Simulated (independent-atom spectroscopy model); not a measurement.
Calculated thin-foil intensities (RBEB ionisation, xraylib yields and rates) for an ideal detector. Only a fixed set of main lines is modelled (Kα, Kβ; from Sc Lℓ, Lη, Lα, Lβ1-4,6,15, Lγ1-3; from Gd Mα and Mβ, which are rough), and Siegbahn partners within 80 eV are merged at their weighted mean. Lines under 0.5 % are left out. Conditions: 200 keV beam, spectrum up to 20 keV.

Question: Which composition gives this spectrum?

```tsv
energy (keV)	relative intensity
0.525	96.3
1.979	100.0
2.052	38.7
3.954	1.5
4.465	38.5
4.827	17.2
4.897	6.8
5.157	6.1
5.531	2.8
5.804	1.5
8.041	3.0
9.167	62.7
9.650	0.63
10.510	4.0
10.525	0.74
10.708	23.5
10.868	4.8
10.919	11.4
12.513	4.5
12.841	1.0
12.924	1.3
```

In this model the signal per atom, relative to the largest, is 0.321 for the peak at 0.525, 1.00 for the peak at 1.979, 0.577 for the peak at 4.465.

A. BaIrO₃
B. Ba₂Ir₃O₉
C. BaIr₂O₆
D. Ba₂IrO₄

Answer: B. Assignments: 0.525 O Kα1,2, 1.979 Ir Mα1,2, 2.052 Ir Mβ, 3.954 Ba Lℓ, 4.465 Ba Lα1,2, 4.827 Ba Lβ1, 4.897 Ba Lβ3,4, 5.157 Ba Lβ2,15, 5.531 Ba Lγ1, 5.804 Ba Lγ2,3, 8.041 Ir Lℓ, 9.167 Ir Lα1,2, 9.650 Ir Lη, 10.510 Ir Lβ4, 10.525 Ir Lβ6, 10.708 Ir Lβ1, 10.868 Ir Lβ3, 10.919 Ir Lβ2,15, 12.513 Ir Lγ1, 12.841 Ir Lγ2, 12.924 Ir Lγ3. Intensity over signal per atom gives O 96.3/0.321 ≈ 300, Ir 100.0/1.00 ≈ 100, Ba 38.5/0.577 ≈ 67, in the ratio 9 : 3 : 2.
